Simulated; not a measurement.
Here is the system:

AlN (rock salt, Fm-3m), a = b = c = 4.045 Å, α = β = γ = 90.00°; the cell used has 2 atoms.

This is the PBEsol-relaxed structure.

**Question.** All from plane-wave PAW PBEsol, unless another level is named. Predict the Poisson's ratio.

**Answer.** 0.16.

**Question.** Predict the zero-point energy.

**Answer.** 90.5 meV/atom.

**Question.** Give the elastic constants (relaxed ions, GPa).

**Answer.** C11 = 453, C12 = 167, C44 = 312.

This is a known high-pressure phase of the composition, computed here at zero pressure and temperature. The PBEsol relaxation kept the symmetry of its start; phonons on a q-mesh show no instability. The volume moved by -16 % from the start of the relaxation.

Potentials: the later of the program's two PAW sets.
